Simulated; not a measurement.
## What DFT gives for CaBe₂Ge₂

```
CELL_PARAMETERS angstrom
4.02384 0.01592 -0.00674
0.01592 4.01279 -0.02416
-0.01662 -0.05962 9.95576
ATOMIC_POSITIONS crystal
Ge 0.27741 0.26670 0.35453
Ge 0.75027 0.74944 0.63932
Ca 0.25290 0.29145 0.73026
Ca 0.74230 0.74726 0.23871
Be 0.23005 0.25128 0.11324
Be 0.75772 0.75614 0.88421
Ge 0.76618 0.20528 0.00984
Ge 0.27347 0.72791 0.00729
Be 0.74019 0.26234 0.52203
Be 0.25021 0.75772 0.48743
```

Level: r2SCAN, no spin polarisation; 500 eV; 5×5×2 (shifted by 0.5, 0.5, 0 steps) mesh; gaussian occupations (width 0.0753 eV); the program, fixed geometry.

Q: Is it stable against the elements?

A: -0.19 eV an atom against the elements' usual phases (free molecules for gases, crystals otherwise, with no correction for O₂ or N₂), so it is bound against them; other compounds may still compete. Relaxing would lower it.

Q: What happens at the Fermi level?

A: It is a metal, with about 1.3 states/eV a cell as the mean within 0.25 eV of the Fermi level, mostly Ge p (69 %).

Q: Is the cell too large or too small?

A: The pressure is 1.9 GPa (compression positive), so with the atoms held at these fractions the cell would first expand; the forces are large, so a full relaxation may end otherwise. The principal stresses -0.4, 2.8, 3.5 GPa differ, so its shape would change too.

Q: Where is the largest force?

A: The largest is on Be5: 2.28 eV/Å, components (1.01, -0.30, 2.02). It makes 143° with the line to a nearest neighbour, Ge7 at 2.14 Å, pointing away from it.

Origin: a known structure type with other elements, at an estimated volume, so it need not be a known compound. Caveats: the k mesh is coarse if the cell is a metal; atoms or cell far from equilibrium.

Timing: the run behind this (10 atoms in its input) needed 37 s of wall time on one thread (processor not recorded). The program was a development build.
